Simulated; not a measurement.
## CmIr₂ (MgCu2-type structure)

The computed numbers are results of PBE+U (U_eff = 2 eV on Cm 5f), scalar-relativistic (collinear spin) in a plane-wave PAW code at 420 eV, 6×6×6 k-mesh, Gaussian smearing of 0.05 eV. The datasets are the program's generated set soft_2.

```
CELL_PARAMETERS angstrom
0.00000 3.82251 3.82251
3.82251 0.00000 3.82251
3.82251 3.82251 0.00000
ATOMIC_POSITIONS crystal
Cm 0.75000 0.75000 0.75000
Cm 0.50000 0.50000 0.50000
Ir 0.12500 0.12500 0.12500
Ir 0.62500 0.12500 0.12500
Ir 0.12500 0.62500 0.12500
Ir 0.12500 0.12500 0.62500
```

The start was a prototype's sites filled with these elements; the Crystallography Open Database holds the compound in this structure.

Magnetic state: ferromagnetic, site spin moments Cm 6.87; Ir -0.07 μB.

Cell and atoms are those of this level's equilibrium.

Path: Γ–X–U | K–Γ–L–W–X, with Γ = (0.000, 0.000, 0.000), X = (0.500, 0.000, 0.500), U = (0.625, 0.250, 0.625), K = (0.375, 0.375, 0.750), L = (0.500, 0.500, 0.500), W = (0.500, 0.250, 0.750) in reciprocal vectors of the calculation's cell.

Bands as a text map, energy in eV from the Fermi level (dashes), each leg drawn with the same width, + spin up, o spin down, # both:
```
  2.86 |#+#o +     +#ooo#o#oo+###+##oo   oo#++   +      
  2.57 |oooooo######o###o####oooooooooooo##ooo##########
  2.29 |###o##oooooo#####o###############oooo#oooooooooo
  2.00 | o###oooooooooooo##o#o    ##oo####oo#ooooooooooo
  1.71 |ooooo       oooooooooooooooo++   +##oo          
  1.43 |                 ##+           ++ +++           
  1.14 |+   oo       o###  o  +++   +#######o##         
  0.86 |o+ o  o  oo###### +##oooo  #o+   o#o########oo  
  0.57 | oo ++###++      #o o#o o##o#oooooo#+       ++##
  0.29 |++####+       ++# #o##+++#++        o#++        
  0.00 |-####+-----+##oo++####---#oo---++--+++#o##+-----
 -0.29 |o#+ o## +#######oo #+oooo+#+###o###ooo    o###+ 
 -0.57 |###########+      + ########++++++#+         ###
 -0.86 |####     oo###++ +########ooooooo###++   ++##   
 -1.14 |+##o#+       ooo##o #o#++###      o######oo     
 -1.43 | +###o       ####o+###   +##       o+o#+###     
 -1.71 |  ++# #   ###+##o ##o      ##       #+     ##   
 -2.00 |   ### #########+###+       ##########+++++++###
 -2.29 |    ###  oooo   #+##        ##    +#+######ooo  
 -2.57 |     o#############          ##  #####ooooo#####
 -2.86 |     #######ooooo##          o##################
 -3.14 |   ## #######++++#+##      ++##o##########oo####
 -3.43 |###++##+++###########################+#+++++#+++
 -3.71 |++###++###############++++#+#+++++##########+###
 -4.00 |#################++#########+++#################
 -4.29 |  +++##+++#########+++   +++#o#+++++##+++###++++
 -4.57 |    +#+++++++######+        +#     o#####+++++++
 -4.86 |    #+       ++++##o        o#oooo##+++++       
        Γ      X      UK       Γ       L       W       X
```

(1) By these bands, is it a metal or an insulator, and if it has a gap, where are the band edges on this path?

Answer:

(1) A metal: bands cross the Fermi level.

Cost: 22 s on 4 threads of Intel(R) Xeon(R) 6975P-C (Granite Rapids), on a shared host, peak memory 1.5 GiB.

No spin–orbit coupling, a notable omission for heavy elements. The run wasn't fully tested for a lower electronic state. Site moments are of spin, integrated over atomic spheres.
